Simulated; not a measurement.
PbO₂:
```cif
data_O4Pb2
_chemical_formula_sum 'Pb2 O4'
_space_group_name_H-M_alt 'P42/mnm'
_space_group_IT_number 136
_space_group_name_Hall '-P 4n 2n'
_cell_length_a 5.08153
_cell_length_b 5.08153
_cell_length_c 3.44358
_cell_angle_alpha 90.000
_cell_angle_beta 90.000
_cell_angle_gamma 90.000
loop_
_atom_site_label
_atom_site_type_symbol
_atom_site_symmetry_multiplicity
_atom_site_Wyckoff_symbol
_atom_site_fract_x
_atom_site_fract_y
_atom_site_fract_z
_atom_site_occupancy
Pb1 Pb 2 a 0.00000 0.00000 0.00000 1
O1 O 4 f 0.30795 0.30795 0.00000 1
```

Relaxed with PBE.

Task: Decompose the optical modes at the zone centre into irreducible representations, and say which are infrared and Raman allowed.

Result: Point group 4/mmm: Γ_opt = A1g + A2g + A2u + B1g + 2B1u + B2g + Eg + 3Eu. Infrared: A2u, Eu. Raman: A1g, B1g, B2g, Eg.

Task: Assign frequencies (DFPT, the unnamed program at the PBE level (PAW)).

Result: B1g 40, B1u 84, Eu 132, Eu 162, A2g 249, Eg 348, A2u 354, B1u 436, Eu 446, A1g 477, B2g 578 cm⁻¹.

Subscripts of B labels follow the axes of the standard setting.

Space group P4_2/mnm (rutile). The cell was relaxed with PBE under the symmetry of its start; of distortions, only those at the zone centre were tested. As this level gives no gap, phonon frequencies hold no LO–TO term and depend on the k-mesh and smearing (Fermi–Dirac, 0.1 eV here). Scalar-relativistic: spin–orbit coupling is off unless named, which matters more the heavier the elements.

Potentials: the later of the program's two PAW sets.
